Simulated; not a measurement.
Crystals of one structure type (rock salt), relaxed and computed with r²SCAN (plane waves, PAW).

```tsv
crystal	a (Å)	gap (eV)	ΔH_f (eV/atom)	spin order and moments (μB)
TiN	4.232	none	-1.93	not spin-polarised
VN	[?]	[?]	[?]	[?]
YN	4.896	0.58	-1.97	not spin-polarised
LaN	5.305	0.20	-1.51	not spin-polarised
LuN	4.737	0.20	-2.07	not spin-polarised
WN	4.332	none	0.31	not spin-polarised
```

Task: Some entries are withheld; supply them.

Result: 
- VN, a (Å): 4.102
- VN, gap (eV): none
- VN, ΔH_f (eV/atom): -1.14
- VN, spin order and moments (μB): ferromagnetic; net 0.17 per atom; largest site about 0.4

Spin orders computed, not proven ground states: VN, rock salt ferromagnetic. Standing as an ambient phase not checked: LaN, rock salt; LuN, rock salt; WN, rock salt. Unstable at this level: WN, rock salt. All cells were relaxed under the symmetry of their starts (and spin orders); stability against distortions was not tested throughout. Rows with no word on spin ran without spin polarisation. Spin–orbit coupling is left out wherever it is not named.

Potentials: the later of the program's two PAW sets.

Formation energies count from the lowest solids of the elements computed at the same level, not from gases.
